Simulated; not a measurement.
Al₃Ni₂ (La2O3 or Ni2Al3 type, space group No. 164) at seven volumes, PBE (plane waves, PAW), shape and atoms relaxed at each. One row is withheld.

```csv
V (Å³/atom),P (GPa)
12.639,15.29
13.055,?
13.472,4.32
13.889,0.01
14.305,-3.65
14.722,-6.76
15.139,-9.41
```

### Question
Fit the shown pressures and predict the withheld one.

### Answer
P = (3/2)B₀(x^(7/2) − x^(5/2))[1 + (3/4)(B′ − 4)(x − 1)] with x = (V₀/V)^(2/3). Least squares on the six rows gives V₀ = 13.890 Å³/atom, B₀ = 132 GPa, B′ = 4.35. At V = 13.055, x = 1.0422 and P = 9.37 GPa. The run itself gave 9.36 GPa.

Space group P-3m1 (La2O3 or Ni2Al3 type). The first step of the workflow began from a Materials Project structure, measured or hypothetical; the Crystallography Open Database copy checked does not list it. Its standing as an ambient phase is unchecked. The cell keeps a stress of up to 0.2 GPa. The PBE relaxation kept the symmetry of its start; of distortions, only those at the zone centre were tested. No spin polarisation was allowed.

Potentials: the later of the program's two PAW sets.
